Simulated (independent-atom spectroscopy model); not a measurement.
**Angle-resolved photoemission from 0.72 nm Rh on InP**

Model calculation of the angle-resolved photoelectron peak ratio of a uniform film on a substrate, with effective attenuation lengths from TPP-2M inelastic mean free paths (nominal band gaps) corrected for elastic scattering by the single-scattering albedo, Dirac-Hartree-Slater cross sections, magic-angle geometry in the dipole approximation. Angles are from the surface normal. Film Rh (12.02 g/cm³) on InP (4.81 g/cm³), photon energy 1486.7 eV, peaks Rh 3d5/2 (film) and In 3d5/2 (substrate).

Attenuation lengths: 1.22 nm for the film peak in the film, 1.10 nm for the substrate peak in the film and 1.98 nm in the substrate.

The ratio is R = R∞·[1 − exp(−d/(L_f cos θ))]/exp(−d/(L_s cos θ)), with L_f and L_s the first two lengths and R∞ = 1.374 the ratio of the bulk signals, which holds the third.

```
emission angle (°)  film/substrate ratio
                 0                  1.17
                10                  1.20
                20                  1.28
                30                  1.44
                40                  1.73
                45                  1.95
                50                  2.27
                55                  2.75
```
